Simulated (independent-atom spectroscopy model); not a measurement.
## K₂NaScF₆: microprobe k-ratios

Material: K₂NaScF₆, density 2.842 g/cm³ (from a cell in the Crystallography Open Database). k-ratios are calculated against notional pure-element standards by Monte Carlo with 8000 tracks; absorption is included, secondary fluorescence is not, and H to Be give no line. Absorption of lines under 1 keV comes from tables that are poor there, so their k-ratios are uncertain by tens of per cent; lines near an edge of the matrix are ill-defined too.

Input settings:

```yaml
task: "epma"
elements: ["K", "Na", "Sc", "F"]
counts: [2, 1, 1, 6]
density: 2.842   # g/cm^3
beam_energy: 20.0   # keV
take_off_angle: 40   # deg
```

Beam 20 keV at normal incidence, take-off angle 40°.

```
 line  mass share (%)  k-ratio  k / mass fraction  escaping fraction  mean depth (nm)
 K Kα            30.1    0.285               0.95               0.91             1000
Na Kα             8.8   0.0272               0.31               0.22             1100
Sc Kα            17.3    0.146               0.84               0.86              990
 F Kα            43.8    0.112               0.26               0.15             1200
```

Run: 0.85 s of CPU time on 1 thread of Intel(R) Xeon(R) Processor @ 2.60GHz (shared host), peak memory 0.87 GiB. The time includes the standards where they had not yet been cached.
